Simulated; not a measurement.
Input:

Input:
```yaml
crystal:
  lattice:
    - [3.2500571894, 0.0, 0.0]
    - [-1.6250285947, 2.8146320898, 0.0]
    - [0.0, 0.0, 12.8233814784]
  atoms:
    - { symbol: W, position: [0.6666666667, 0.3333333333, 0.75] }
    - { symbol: W, position: [0.3333333333, 0.6666666667, 0.25] }
    - { symbol: Se, position: [0.3333333333, 0.6666666667, 0.8799682538] }
    - { symbol: Se, position: [0.6666666667, 0.3333333333, 0.1200317462] }
    - { symbol: Se, position: [0.6666666667, 0.3333333333, 0.3799682538] }
    - { symbol: Se, position: [0.3333333333, 0.6666666667, 0.6200317462] }
kpoints:
  mp_grid: { grid: [10, 10, 3] }
basis: { xc_grid: 2 }
hamiltonian:
  xc: lda
  pseudopotentials: { paw: { folder: ./paw }, kind: paw }
scf:
  occupations: { method: gaussian, width: 0.01 }
relax:
  f_tol: 0.002
  max_steps: 60
  cell: { stress_tol: 0.015 }
output: { eigenvalues: true }
```

Output (shortened):

```
Pseudopotential: W, paw, valence charge 14
Pseudopotential: Se, paw, valence charge 16
Functional definition: SPW92
Crystal: 6 atoms, lattice volume = 117.305 Å³
Basis set: ecut = 420 eV, 2323 PW (Γ), exchange–correlation on 48×48×180 points (8 copies of the dense FFT grid, shifted against one another)
Bands: 56, of which v1, the nominal top of the filled ones, is band 46 counted from 1 (45 counted from 0)
Symmetry: 24 space group operations
Space group: P63/mmc (ITA 194), of the structure as read, at distance tolerance 4.9e-5 Å
k-points: 28 of 300
SCF iter   1: F=—  HF=-41799.390311 eV  |F-HF|=—  |Δ(HF+E_count)|=         —  Δρ=3.78e-2  dr2=6.57e0  ethr=3.10e-3  ⟨swp⟩=6.2  Hψ=5538  notcnv=0  defer=3
preconditioner: auto → Resta (q_TF=auto, 2.620 Å⁻¹)
SCF iter   2: F=—  HF=-41798.367522 eV  |F-HF|=—  |Δ(HF+E_count)|=    1.02e0  Δρ=2.27e-2  dr2=8.37e-1  ethr=3.10e-3  ⟨swp⟩=2.8  Hψ=2264  notcnv=0  defer=69
SCF iter   3: F=—  HF=-41798.137856 eV  |F-HF|=—  |Δ(HF+E_count)|=   2.30e-1  Δρ=8.78e-3  dr2=2.51e-1  ethr=9.09e-4  ⟨swp⟩=2.1  Hψ=2121  notcnv=0  defer=69
SCF iter   4: F=—  HF=-41798.079565 eV  |F-HF|=—  |Δ(HF+E_count)|=   5.83e-2  Δρ=2.24e-3  dr2=7.46e-3  ethr=2.72e-4  ⟨swp⟩=2.5  Hψ=2133  notcnv=0  defer=69
SCF iter   5: F=—  HF=-41798.078049 eV  |F-HF|=—  |Δ(HF+E_count)|=   1.52e-3  Δρ=9.93e-4  dr2=1.66e-3  ethr=8.11e-6  ⟨swp⟩=2.0  Hψ=3017  notcnv=0  defer=69
SCF iter   6: F=—  HF=-41798.077861 eV  |F-HF|=—  |Δ(HF+E_count)|=   1.87e-4  Δρ=3.17e-4  dr2=1.17e-4  ethr=1.80e-6  ⟨swp⟩=2.0  Hψ=2938  notcnv=0  defer=69
SCF iter   7: F=—  HF=-41798.077901 eV  |F-HF|=—  |Δ(HF+E_count)|=   3.93e-5  Δρ=6.41e-5  dr2=4.60e-6  ethr=1.27e-7  ⟨swp⟩=2.0  Hψ=1975  notcnv=0  defer=69
SCF iter   8: F=—  HF=-41798.077898 eV  |F-HF|=—  |Δ(HF+E_count)|=   2.90e-6  Δρ=2.18e-5  dr2=4.79e-7  ethr=5.00e-9  ⟨swp⟩=2.8  Hψ=2790  notcnv=0  defer=69
SCF iter   9: F=-41798.077898 eV  HF=-41798.077898 eV  |F-HF|=4.45e-9  |Δ(HF+E_count)|=   2.53e-7  Δρ=5.54e-6  dr2=2.22e-8  ethr=1.09e-10  ⟨swp⟩=10.9  Hψ=6668  notcnv=0
SCF 1 converged in 9 iterations: F = -41798.077898 eV  dr2 = 2.22e-8
relax step   1: F+E_penalty+E_count = -41798.07789795 eV  Δ(F+E_penalty+E_count) = +0.000e0 eV  max|allowed force component| = 9.517e-4 eV/Å  Δτ_max = 0.0000 Å  P = -0.011 GPa  Ω = 117.305 Å³  (9 SCF iters, dr2 threshold 1.00e-7 eV, accepted)
Crystal: 6 atoms, lattice volume = 117.183 Å³
iter 1 solved again at ethr=2.41e-8 eV; its pass at ethr=3.10e-3 eV (dr2=2.22e-5 eV) is discarded
SCF iter   1: F=—  HF=-41798.077931 eV  |F-HF|=—  |Δ(HF+E_count)|=         —  Δρ=1.22e-4  dr2=2.15e-5  ethr=2.41e-8  ⟨swp⟩=2.6  Hψ=6215  notcnv=0
preconditioner: auto → Resta (q_TF=auto, 2.620 Å⁻¹)
SCF iter   2: F=—  HF=-41798.077932 eV  |F-HF|=—  |Δ(HF+E_count)|=   6.10e-7  Δρ=6.41e-5  dr2=4.39e-6  ethr=2.34e-8  ⟨swp⟩=2.0  Hψ=1729  notcnv=0
SCF iter   3: F=—  HF=-41798.077926 eV  |F-HF|=—  |Δ(HF+E_count)|=   5.66e-6  Δρ=1.96e-5  dr2=1.24e-6  ethr=4.77e-9  ⟨swp⟩=2.7  Hψ=2591  notcnv=0
SCF iter   4: F=—  HF=-41798.077926 eV  |F-HF|=—  |Δ(HF+E_count)|=   1.41e-7  Δρ=1.01e-5  dr2=1.22e-7  ethr=1.34e-9  ⟨swp⟩=2.0  Hψ=1799  notcnv=0
SCF iter   5: F=—  HF=-41798.077926 eV  |F-HF|=—  |Δ(HF+E_count)|=   1.50e-8  Δρ=1.76e-6  dr2=5.54e-9  ethr=1.32e-10  ⟨swp⟩=2.1  Hψ=2635  notcnv=0
SCF iter   6: F=—  HF=-41798.077926 eV  |F-HF|=—  |Δ(HF+E_count)|=   1.83e-9  Δρ=1.21e-6  dr2=1.53e-9  ethr=6.02e-12  ⟨swp⟩=2.0  Hψ=2786  notcnv=0
SCF iter   7: F=-41798.077926 eV  HF=-41798.077926 eV  |F-HF|=2.91e-11  |Δ(HF+E_count)|=  7.13e-10  Δρ=2.08e-7  dr2=7.27e-11  ethr=1.00e-12  ⟨swp⟩=4.4  Hψ=5504  notcnv=0
SCF 2 converged in 7 iterations: F = -41798.077926 eV  dr2 = 7.27e-11
relax step   2: F+E_penalty+E_count = -41798.07792626 eV  Δ(F+E_penalty+E_count) = -2.831e-5 eV  max|allowed force component| = 3.734e-3 eV/Å  Δτ_max = 0.0015 Å  P = +0.013 GPa  Ω = 117.183 Å³  energy of the carried Pulay correction = +3.134e-5 eV  (7 SCF …
Crystal: 6 atoms, lattice volume = 117.260 Å³
iter 1 solved again at ethr=1.02e-8 eV; its pass at ethr=3.10e-3 eV (dr2=9.37e-6 eV) is discarded
SCF iter   1: F=—  HF=-41798.077917 eV  |F-HF|=—  |Δ(HF+E_count)|=         —  Δρ=7.24e-5  dr2=9.01e-6  ethr=1.02e-8  ⟨swp⟩=2.0  Hψ=6162  notcnv=0
preconditioner: auto → Resta (q_TF=auto, 2.620 Å⁻¹)
SCF iter   2: F=—  HF=-41798.077910 eV  |F-HF|=—  |Δ(HF+E_count)|=   6.13e-6  Δρ=3.87e-5  dr2=1.73e-6  ethr=9.79e-9  ⟨swp⟩=2.0  Hψ=1742  notcnv=0
SCF iter   3: F=—  HF=-41798.077914 eV  |F-HF|=—  |Δ(HF+E_count)|=   3.10e-6  Δρ=1.24e-5  dr2=5.03e-7  ethr=1.89e-9  ⟨swp⟩=2.8  Hψ=2604  notcnv=0
SCF iter   4: F=—  HF=-41798.077913 eV  |F-HF|=—  |Δ(HF+E_count)|=   5.90e-8  Δρ=6.29e-6  dr2=4.56e-8  ethr=5.47e-10  ⟨swp⟩=2.0  Hψ=1817  notcnv=0
SCF iter   5: F=—  HF=-41798.077913 eV  |F-HF|=—  |Δ(HF+E_count)|=   7.15e-9  Δρ=1.09e-6  dr2=2.12e-9  ethr=4.95e-11  ⟨swp⟩=2.0  Hψ=2632  notcnv=0
SCF iter   6: F=—  HF=-41798.077913 eV  |F-HF|=—  |Δ(HF+E_count)|=  8.08e-10  Δρ=7.62e-7  dr2=6.11e-10  ethr=2.31e-12  ⟨swp⟩=2.0  Hψ=2782  notcnv=0
SCF iter   7: F=—  HF=-41798.077913 eV  |F-HF|=—  |Δ(HF+E_count)|=  2.62e-10  Δρ=1.29e-7  dr2=2.78e-11  ethr=1.00e-12  ⟨swp⟩=2.0  Hψ=1953  notcnv=0
SCF iter   8: F=-41798.077913 eV  HF=-41798.077913 eV  |F-HF|=0.00e0  |Δ(HF+E_count)|=  2.91e-11  Δρ=4.57e-8  dr2=1.73e-12  ethr=1.00e-12  ⟨swp⟩=5.9  Hψ=6284  notcnv=0
SCF 3 converged in 8 iterations: F = -41798.077913 eV  dr2 = 1.73e-12
relax step   3: F+E_penalty+E_count = -41798.07791349 eV  Δ(F+E_penalty+E_count) = -1.554e-5 eV  max|allowed force component| = 1.659e-4 eV/Å  Δτ_max = 0.0006 Å  P = -0.002 GPa  Ω = 117.260 Å³  energy of the carried Pulay correction = +1.162e-5 eV  (8 SCF iters, accepted)
Crystal: 6 atoms, lattice volume = 117.260 Å³
iter 1 solved again at ethr=8.90e-8 eV; its pass at ethr=3.10e-3 eV (dr2=8.19e-5 eV) is discarded
SCF iter   1: F=—  HF=-41798.077901 eV  |F-HF|=—  |Δ(HF+E_count)|=         —  Δρ=9.25e-7  dr2=5.37e-10  ethr=8.90e-8  ⟨swp⟩=3.8  Hψ=9881  notcnv=0
preconditioner: auto → Resta (q_TF=auto, 2.620 Å⁻¹)
SCF iter   2: F=—  HF=-41798.077899 eV  |F-HF|=—  |Δ(HF+E_count)|=   1.59e-6  Δρ=5.18e-7  dr2=1.41e-10  ethr=1.00e-12  ⟨swp⟩=3.6  Hψ=4388  notcnv=0
SCF iter   3: F=—  HF=-41798.077899 eV  |F-HF|=—  |Δ(HF+E_count)|=  1.46e-11  Δρ=2.67e-7  dr2=2.74e-11  ethr=1.00e-12  ⟨swp⟩=1.0  Hψ=1568  notcnv=0
SCF iter   4: F=-41798.077899 eV  HF=-41798.077899 eV  |F-HF|=1.46e-11  |Δ(HF+E_count)|=  1.46e-11  Δρ=4.47e-8  dr2=1.04e-12  ethr=1.00e-12  ⟨swp⟩=4.1  Hψ=7114  notcnv=0
SCF 4 converged in 4 iterations: F = -41798.077899 eV  dr2 = 1.04e-12
relax step   4: F+E_penalty+E_count = -41798.07789947 eV  Δ(F+E_penalty+E_count) = +1.402e-5 eV  max|allowed force component| = 1.678e-4 eV/Å  Δτ_max = 0.0000 Å  P = -0.003 GPa  Ω = 117.260 Å³  stress off target by 3.97e-3 GPa  SCF on the basis re-selected at …
basis re-selected at this cell: Δ(F+E_penalty+E_count) = +1.402e-5 eV, ΔP =  0.000 GPa vs the last step
the relaxation is at rest under the 24 symmetry operations that the run kept from its start: a minimum is not shown …
SCF converged after 4 iterations
Stability not checked: this state was not tested for a lower state beside it, because too few of the mixer's solves of this state at the end of the SCF gave a …
Free energy (F): -41798.077899 eV
Harris-Foulkes:  -41798.077899 eV  (|F-HF|=1.46e-11)
Internal energy: -41798.077899 eV  (E = F + TS)
E sigma→0 (E₀):  -41798.077899 eV
Fermi energy:    13.335532 eV
--- Per-component energies (eV) ---
  E_band       = -1698.236230
  E_kinetic    = 1296.969368
  E_local      = -11982.993530  (includes V_loc(G=0)·N_el)
  E_nonlocal   = -1439.746407
  E_hartree    = 6184.791464
  E_xc         = -874.606789
  E_vxc        = -830.304477  (∫ρ·V_xc dr)
  E_paw        = -24832.248155  (= ΣΔE_a)
  E_vpaw       = -1111.742893  (= ΣTr[D̂ρ^β])
  E_aug_tail   = -0.001211  (compensation charges beyond the density's cutoff)
  E_ewald      = -10159.678578
  E_core_change = 9.435938  (= ΣΔE_core)
  E_smearing   =  0.000000  (= −TS)
  E_closure    = 0.000000  (closes the sum)
  Σ components = -41798.077899   (vs F -41798.077899, Δ=0.00e0)
  [band-id]    e_kinetic+e_local+e_nonlocal+2·e_hartree+e_vxc+e_vpaw+e_augmentation_tail = -1698.236222   (vs E_band -1698.236230, Δ=8.38e-6)
--- Forces (eV/Å), atoms counted from 1 ---
  atom   1  W      0.00000000     0.00000000     0.00000000
  atom   2  W      0.00000000     0.00000000     0.00000000
  atom   3  Se     0.00000000     0.00000000     0.00016781
  atom   4  Se     0.00000000     0.00000000    -0.00016781
  atom   5  Se     0.00000000     0.00000000     0.00016781
  atom   6  Se     0.00000000     0.00000000    -0.00016781
  max |Σ_I F_I| component: 8.10e-18 eV/Å
--- Stress (GPa, compression-positive) ---
       -0.001790       0.000000       0.000000
        0.000000      -0.001790       0.000000
        0.000000       0.000000      -0.003966
  P = ⅓ Tr σ = -0.0025 GPa (-0.025 kbar)
--- Band table (eV; the first three rows and the last of 28) ---
  k-point 0: bands = ["-61.3234", "-61.3234", "-35.1225", "-35.1225", "-35.1225", "-35.1225", "-35.1218", "-35.1218", "-35.1218", "-35.1218", "-35.0954", "-35.0954", "-35.0950", "-35.0950", "-35.0941", "-35.0941", "-35.0937", "-35.0937", "-35.0844", …
  k-point 1: bands = ["-61.3234", "-61.3234", "-35.1225", "-35.1225", "-35.1225", "-35.1225", "-35.1218", "-35.1218", "-35.1218", "-35.1218", "-35.0953", "-35.0953", "-35.0951", "-35.0951", "-35.0940", "-35.0940", "-35.0938", "-35.0938", "-35.0843", …
  k-point 2: bands = ["-61.3222", "-61.3222", "-35.1224", "-35.1224", "-35.1220", "-35.1219", "-35.1219", "-35.1219", "-35.1214", "-35.1213", "-35.0955", "-35.0955", "-35.0951", "-35.0951", "-35.0944", "-35.0942", "-35.0940", "-35.0938", "-35.0842", …
  k-point 27: bands = ["-61.3097", "-61.3097", "-35.1208", "-35.1208", "-35.1196", "-35.1195", "-35.1185", "-35.1185", "-35.1185", "-35.1185", "-35.0975", "-35.0972", "-35.0964", "-35.0964", "-35.0953", "-35.0952", "-35.0951", "-35.0951", "-35.0817", …
--- Relaxed structure (3 steps of the walk, 2 accepted, 1 SCFs on fresh bases) ---
  F+E_penalty+E_count = -41798.07789947 eV   max|allowed force component| = 1.678e-4 eV/Å   (the final SCF, on the basis selected at the relaxed cell)
  cell:  # Å, volume = 117.2600 Å³
    - [3.249996961665996, 0.0, 0.0]
    - [-1.624998480832998, 2.814579931024993, 0.0]
    - [0.0, 0.0, 12.818974827951704]
  atoms:
    - { symbol: W, position: [0.6666666666666667, 0.33333333333333337, 0.7500000000000001] }
    - { symbol: W, position: [0.33333333333333337, 0.6666666666666667, 0.25000000000000006] }
    - { symbol: Se, position: [0.33333333333333337, 0.6666666666666667, 0.8800149072642853] }
    - { symbol: Se, position: [0.6666666666666667, 0.33333333333333337, 0.11998509273571477] }
    - { symbol: Se, position: [0.6666666666666667, 0.33333333333333337, 0.3800149072642853] }
    - { symbol: Se, position: [0.33333333333333337, 0.6666666666666667, 0.6199850927357149] }
```

Cost: roughly 40 core-seconds on shared cores.

Space group P6_3/mmc. The LDA relaxation kept the symmetry of its start. The run is not spin-polarised. A crystal of weakly bound layers computed without a dispersion correction: the cell and the soft elastic constants depend strongly on that. Scalar-relativistic: spin–orbit coupling is off unless named, which matters more the heavier the elements.

Potentials: the earlier of the program's two PAW sets. The files were generated under PBE; for other functionals the program regenerates the frozen cores, and for LDA and PBEsol the local potential too.

The program is a plane-wave DFT code.
